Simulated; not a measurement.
An elastic tensor (GPa, Voigt order, standard axes) from r²SCAN in a plane-wave PAW code:

```
695  270  270  0.0  0.0  0.0
270  695  270  0.0  0.0  0.0
270  270  695  0.0  0.0  0.0
0.0  0.0  0.0  341  0.0  0.0
0.0  0.0  0.0  0.0  341  0.0
0.0  0.0  0.0  0.0  0.0  341
```

Problem. Which of these materials gives this?
A. GaIr3C, anti-perovskite
B. TiAl3, Cu3Au type
C. ScAg3, Cu3Au type
D. IrOs3, Cu3Au type

Solution. D, IrOs3, Cu3Au type

Space group Pm-3m (Cu3Au type). The start of the workflow was typed in or built on a structure type; neither database checked (COD, Materials Project) lists it. Its standing as an ambient phase is unchecked. The cell was relaxed with r²SCAN under the symmetry of its start; its stability against distortions is not shown here. No spin polarisation was allowed. As this level gives no gap, shear constants depend on the k-mesh and smearing (Fermi–Dirac, 0.1 eV here). Spin–orbit coupling is left out wherever it is not named.

Potentials: the earlier of the program's two PAW sets. The files were generated under PBE; for other functionals the program regenerates the frozen cores, and for LDA and PBEsol the local potential too.
